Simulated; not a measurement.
AgW:
```yaml
crystal:
  lattice:
    - [2.66015, 0.00000, 0.00000]
    - [0.00000, 2.66015, 0.00000]
    - [0.00000, 0.00000, 4.48203]
  atoms:
    - { symbol: Ag, position: [0.00000, 0.00000, 0.00000] }
    - { symbol: W, position: [0.50000, 0.50000, 0.50000] }
```

Relaxed with PBEsol. Special points in fractions of this cell's reciprocal vectors: Γ (0.000, 0.000, 0.000); X (0.000, 0.500, 0.000); M (0.500, 0.500, 0.000); Z (0.000, 0.000, 0.500); R (0.000, 0.500, 0.500); A (0.500, 0.500, 0.500).

Question: List the band energies nearest the Fermi level at these points for PBEsol with spin–orbit coupling (plane waves, PAW).

Answer: In eV from the Fermi level; about four levels below and three above (degenerate sets whole), none deeper than 8.9 eV; points with the same levels are listed once.

```tsv
k	below	above
Γ	-2.63 -2.63 -0.08 -0.08	2.80 2.80 3.18 3.18
X	-3.53 -3.53 -2.33 -2.33	0.46 0.46 1.16 1.16
M	-2.46 -2.46 -2.20 -2.20	0.13 0.13 0.32 0.32
Z	-3.34 -3.34 -1.77 -1.77	2.12 2.12 2.44 2.44
R	-1.48 -1.48 -0.72 -0.72	0.21 0.21 1.49 1.49
A	-2.45 -2.45 -2.44 -2.44	1.14 1.14 7.16 7.16
```

Space group P4/mmm (L1₀ or tetragonal B2). The start of the workflow was typed in or built on a structure type; neither database checked (COD, Materials Project) lists it. Its standing as an ambient phase is unchecked. The PBEsol relaxation kept the symmetry of its start. At this level the phase is mechanically unstable. The run is not spin-polarised. Its formation energy is positive at this level, so the cell may be metastable or incomplete.

Potentials: the earlier of the program's two PAW sets. The files were generated under PBE; for other functionals the program regenerates the frozen cores, and for LDA and PBEsol the local potential too.
